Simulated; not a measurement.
Competing defect configurations in zincblende InAs, charge 0

Calculated with an electronic-structure code (density functional theory, PAW, plane waves); no spin–orbit coupling unless a column names it. Supercell In30Sc2As32, charge 0, a = 12.175 Å, b = 12.175 Å, c = 12.175 Å, α = 90.00°, β = 90.00°, γ = 90.00°, the single k point (¼, ¼, ¼) without its symmetry partners. All starts hold the same atoms, so total energies compare directly. Each was relaxed with PBEsol in a fixed cell; other functionals are single points on PBEsol atoms.

Starts (places in fractions of the cell):
- start 1: Sc started on an In site and Sc started on an In site, 7.46 Å apart on the ideal sites at (0.500, 0.500, 0.500; 0.250, 0.250, 0.000)
- start 2: Sc started on an In site and Sc started on an In site, 4.30 Å apart on the ideal sites at (0.500, 0.500, 0.500; 0.250, 0.250, 0.500)
- start 3: Sc started on an In site and Sc started on an In site, 10.54 Å apart on the ideal sites at (0.500, 0.500, 0.500; 0.000, 0.000, 0.000)
- start 4: Sc started on an In site and Sc started on an In site, 6.09 Å apart on the ideal sites at (0.500, 0.500, 0.500; 0.000, 0.500, 0.500)

Which start is likely to end lowest, and by about how much?

PBEsol: start 2, by 0.08 eV over the next; r²SCAN: start 2, by 0.07 eV over the next.

| start | PBEsol energy above the lowest (eV) | r²SCAN energy above the lowest (eV) | moment (μB; PBEsol, r²SCAN) | nearest atoms at the end (Å) |
| --- | --- | --- | --- | --- |
| start 1 | 0.08 | 0.07 | 0 (no spin) | As 2.61, As 2.61, As 2.62, As 2.62 |
| start 2 | 0.00 | 0.00 | 0 (no spin) | As 2.60, As 2.62, As 2.62, As 2.63 |
| start 3 | 0.08 | 0.07 | 0 (no spin) | As 2.61, As 2.61, As 2.61, As 2.62 |
| start 4 | 0.08 | 0.07 | 0 (no spin) | As 2.61, As 2.61, As 2.61, As 2.62 |

The functionals agree on the lowest. By r²SCAN the Boltzmann weight of the second against the lowest is about 0.4 at 1000 K, before site counts and vibrations. In start 4 the two lie half a cell apart, so each meets a partner on both sides. By r²SCAN, against the pair started farthest apart (start 3), the nearest (start 2) lies 0.07 eV lower; the far pair isn't yet free of its partner and images.

Nearest atoms count from the first placed atom, else from the first vacant site. Each end is a point of small forces, not tested as a minimum, and a lower structure may exist that no start reached.

Wall time of the runs with 64 atoms in the input: r2SCAN single point (4 runs), 12 to 21 s each; PBEsol relaxation (4 runs), 13 to 34 s each. They ran on one NVIDIA H100 GPU, with 4 threads of AMD EPYC 7R13. Launch command of the longest: `dft run in.yaml --threads 4 --pin off --max-ram 61750MiB --runs-dir r --events-out ev --progress --plain --backend cuda --devices 0, --max-vram 37GiB`. This isn't a like-for-like benchmark. The hosts were shared, and the program was a development build.
